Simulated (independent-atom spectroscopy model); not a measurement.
Model calculation of the refractive index n = 1 − δ + i β from Henke atomic scattering factors, independent atoms; the tables cover 30 eV to 30 keV.

The intended calculation: LaSBr, density 4.685 g/cm³, photon energy 2984.3 eV.

Question: This was typed. What does the program do?

```yaml
formula: LaSBr
density: 4.685   # g/cm3
photon_energy: 45000   # eV
```

Answer: It refuses the input: photon energy outside the tables. The typed 45000 eV is above 30 keV. The sound input gives δ = 8.874e-05 and β = 1.762e-05.
